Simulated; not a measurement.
# From formation energies to a reaction energy: RbPrSn

Theory: DFT PBE, scalar-relativistic, plane waves, PAW, and for the lanthanide a 4f-in-core norm-conserving potential. No spin polarisation.

Energies over the elements count from the elements' standard structures at the same level, with no fitted energy shifts. The references include grey tin.

Temperature and zero-point effects are left out.

A trial structure of RbPrSn (reached from: random cell; relaxed: space group Pmmm (No. 47), a = 4.175 Å, b = 4.837 Å, c = 6.990 Å) has a formation energy of -0.166 eV/atom. At its composition the lowest mixture among the elements and 9 reference phases computed alike (others may be missing) consists of these:

```json
{"phase": "Rb (solid)", "source": "element", "ΔE_f (eV/atom)": "-0.002"}
{"phase": "Pr2Sn3 (P-1)", "source": "Materials Project", "ΔE_f (eV/atom)": "-0.707"}
{"phase": "Pr5Sn4 (Pnma)", "source": "Materials Project", "ΔE_f (eV/atom)": "-0.755"}
```

The lowest database cell of Rb (-0.002) lies slightly below the reference, hence the non-zero entry.

**Question.** Write the balanced decomposition and find its energy per atom, per formula unit and per mole of formula units.

**Answer.** Balancing Rb, Pr and Sn gives 7 RbPrSn → 7 Rb + Pr2Sn3 + Pr5Sn4. The left side holds 21 atoms, and the products take 7/21 (Rb), 5/21 (Pr2Sn3) and 9/21 (Pr5Sn4) of them. The mixture therefore lies at 7/21 × (-0.002) + 5/21 × (-0.707) + 9/21 × (-0.755) = -0.493 eV/atom. The reaction energy is -0.493 − (-0.166) = -0.327 eV/atom. Times 3 atoms that is -0.981 eV per RbPrSn, and times 96.485 it is -95 kJ per mole of RbPrSn. Decomposition is downhill, so the trial structure is unstable against this mixture.

The lanthanide is trivalent by construction, without f bands, f moments or other valences. The reference runs of the other elements, and any phases without the lanthanide, used 420 eV, which shifts energies against them by under 10 meV/atom. The lanthanide's reference is the lowest of its hcp, dhcp and fcc cells.
